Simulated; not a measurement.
# Sensitivity of the gradients in RbLi2Be2F7 to the input

This input was run with an electronic-structure code:

```yaml
crystal:
  lattice:
    - [12.5855683249, 0.0, 0.0]
    - [0.0, 5.024504, 0.0]
    - [-0.0333508208, 0.0, 10.1962004564]
  atoms:
    - { symbol: Rb, position: [0.749937, 0.767143, 0.359675] }
    - { symbol: Rb, position: [0.749937, 0.732857, 0.859675] }
    - { symbol: Rb, position: [0.250063, 0.232857, 0.640325] }
    - { symbol: Rb, position: [0.250063, 0.267143, 0.140325] }
    - { symbol: Li, position: [0.000673, 0.292914, 0.347869] }
    - { symbol: Li, position: [0.999327, 0.792914, 0.152131] }
    - { symbol: Li, position: [0.500996, 0.790058, 0.14959] }
    - { symbol: Li, position: [0.999327, 0.707086, 0.652131] }
    - { symbol: Li, position: [0.499004, 0.209942, 0.85041] }
    - { symbol: Li, position: [0.499004, 0.290058, 0.35041] }
    - { symbol: Li, position: [0.000673, 0.207086, 0.847869] }
    - { symbol: Li, position: [0.500996, 0.709942, 0.64959] }
    - { symbol: Be, position: [0.634093, 0.27524, 0.100958] }
    - { symbol: Be, position: [0.132218, 0.786149, 0.402708] }
    - { symbol: Be, position: [0.365907, 0.72476, 0.899042] }
    - { symbol: Be, position: [0.867782, 0.213851, 0.597292] }
    - { symbol: Be, position: [0.867782, 0.286149, 0.097292] }
    - { symbol: Be, position: [0.634093, 0.22476, 0.600958] }
    - { symbol: Be, position: [0.365907, 0.77524, 0.399042] }
    - { symbol: Be, position: [0.132218, 0.713851, 0.902708] }
    - { symbol: F, position: [0.444646, 0.870168, 0.804081] }
    - { symbol: F, position: [0.879567, 0.197219, 0.953224] }
    - { symbol: F, position: [0.381632, 0.676149, 0.541065] }
    - { symbol: F, position: [0.618368, 0.323851, 0.458935] }
    - { symbol: F, position: [0.878243, 0.591937, 0.110479] }
    - { symbol: F, position: [0.381632, 0.823851, 0.041065] }
    - { symbol: F, position: [0.75225, 0.300072, 0.649728] }
    - { symbol: F, position: [0.879567, 0.302781, 0.453224] }
    - { symbol: F, position: [0.620393, 0.580496, 0.11045] }
    - { symbol: F, position: [0.24775, 0.699928, 0.350272] }
    - { symbol: F, position: [0.121757, 0.408063, 0.889521] }
    - { symbol: F, position: [0.379607, 0.080496, 0.38955] }
    - { symbol: F, position: [0.951866, 0.143641, 0.186705] }
    - { symbol: F, position: [0.120433, 0.802781, 0.046776] }
    - { symbol: F, position: [0.620393, 0.919504, 0.61045] }
    - { symbol: F, position: [0.048134, 0.643641, 0.313295] }
    - { symbol: F, position: [0.120433, 0.697219, 0.546776] }
    - { symbol: F, position: [0.24775, 0.800072, 0.850272] }
    - { symbol: F, position: [0.555354, 0.129832, 0.195919] }
    - { symbol: F, position: [0.121757, 0.091937, 0.389521] }
    - { symbol: F, position: [0.555354, 0.370168, 0.695919] }
    - { symbol: F, position: [0.618368, 0.176149, 0.958935] }
    - { symbol: F, position: [0.878243, 0.908063, 0.610479] }
    - { symbol: F, position: [0.048134, 0.856359, 0.813295] }
    - { symbol: F, position: [0.444646, 0.629832, 0.304081] }
    - { symbol: F, position: [0.951866, 0.356359, 0.686705] }
    - { symbol: F, position: [0.75225, 0.199928, 0.149728] }
    - { symbol: F, position: [0.379607, 0.419504, 0.88955] }
kpoints:
  mp_grid: { grid: [2, 5, 3] }
scf:
  occupations: { method: fermi_dirac, width: 0.02 }
hamiltonian:
  xc: pbe
  pseudopotentials: { kind: paw }
output:
  forces: true
  stress: true
  populations: true
  efg:
    quadrupole_moments_barn: { Rb: 0.1335, Li: -0.0401, Be: 0.05288 }
    contact_densities: true
basis:
  ecutwfc: "300 eV"
```

```sh
dft run input.yaml --threads 1 --pin off --max-ram 3072MiB --backend cpu --events-out ev --progress --plain --runs-dir out
```

It converged. Of its output the block on the nuclei alone is shown, without the SCF iterations, energies, forces and stress (one atom of each set):

```
--- PAW observables at the nuclei: V_zz in 10²¹ V/m², potentials from the cell's mean, atoms counted from 1 ---
  atom   1  Rb V_zz =    -2.361266   η = 0.9622   by run symmetry: allowed   C_q = -7.6222 MHz
            electrostatic potential = -5302.153390 V   contact ρ = 361967.482119 e/Å³
  atom   5  Li V_zz =    -0.072158   η = 0.4538   by run symmetry: allowed   C_q = +0.0700 MHz
            electrostatic potential = -165.818460 V   contact ρ = 94.510106 e/Å³
  atom   7  Li V_zz =    -0.078636   η = 0.5151   by run symmetry: allowed   C_q = +0.0762 MHz
            electrostatic potential = -165.812637 V   contact ρ = 94.503469 e/Å³
  atom  13  Be V_zz =    +0.205826   η = 0.6488   by run symmetry: allowed   C_q = +0.2632 MHz
            electrostatic potential = -238.008310 V   contact ρ = 238.435214 e/Å³
  atom  14  Be V_zz =    +0.199264   η = 0.6717   by run symmetry: allowed   C_q = +0.2548 MHz
            electrostatic potential = -238.003020 V   contact ρ = 238.436327 e/Å³
  atom  21  F  V_zz =    +5.209353   η = 0.4247   by run symmetry: allowed
            electrostatic potential = -732.179222 V   contact ρ = 3125.766461 e/Å³
  atom  22  F  V_zz =    +5.404564   η = 0.1998   by run symmetry: allowed
            electrostatic potential = -732.525775 V   contact ρ = 3126.055031 e/Å³
  atom  23  F  V_zz =    +5.446471   η = 0.2243   by run symmetry: allowed
            electrostatic potential = -732.535692 V   contact ρ = 3126.055491 e/Å³
  atom  25  F  V_zz =    +5.322876   η = 0.1042   by run symmetry: allowed
            electrostatic potential = -732.534847 V   contact ρ = 3126.095680 e/Å³
  atom  27  F  V_zz =    +7.842859   η = 0.4423   by run symmetry: allowed
            electrostatic potential = -731.725606 V   contact ρ = 3125.739155 e/Å³
  atom  29  F  V_zz =    +5.392547   η = 0.0888   by run symmetry: allowed
            electrostatic potential = -732.543775 V   contact ρ = 3126.088170 e/Å³
  atom  33  F  V_zz =    +5.249802   η = 0.4336   by run symmetry: allowed
            electrostatic potential = -732.164137 V   contact ρ = 3125.756501 e/Å³
```

Problem. Can these gradients be trusted, and how do they compare with a run on standard settings?

Solution. Not as converged values. Against the standard input the change is `basis.ecutwfc`: not typed → 300 eV. A site carries the number of its first atom; V_zz in 10²¹ V/m².

```
site  atom  V_zz standard  η standard  V_zz here  η here
  Rb     1          -2.35        0.93      -2.36    0.96
 Li5     5         -0.078        0.47     -0.072    0.45
 Li7     7         -0.083        0.49     -0.079    0.52
Be13    13           0.21        0.62       0.21    0.65
Be14    14           0.21        0.64       0.20    0.67
 F21    21           5.61        0.42       5.21    0.42
 F22    22           5.80        0.20       5.40    0.20
 F23    23           5.85        0.22       5.45    0.22
 F25    25           5.73        0.11       5.32    0.10
 F27    27           8.44        0.44       7.84    0.44
 F29    29           5.80        0.09       5.39    0.09
 F33    33           5.65        0.43       5.25    0.43
```

The largest change of V_zz is on F27, from 8.44 to 7.84. In per cent, |V_zz| changes by 0 on Rb, -7 on F (all sites that start above 0.5). SCF iterations: 7 and 8. New warnings: cutoff below recommended. In the changed run the cutoff of 300 eV lies below the one recommended for these PAW files, so its values aren't converged ones.

On the reference run: Without spin–orbit coupling (the program notes it for Rb) the gradients can shift by some per cent, and by up to a factor of two, as the program warns. With these PAW files V_zz is typically within 2 to 3 % of all-electron values, but misses above 10 % occur on Li.

Of two timed runs behind this (inputs of 48 atoms), the shorter needed 2.1 min of wall time and the longer 3.4 min, on one thread of Arm Neoverse V1. The hosts were shared with other jobs. The program was a development build.
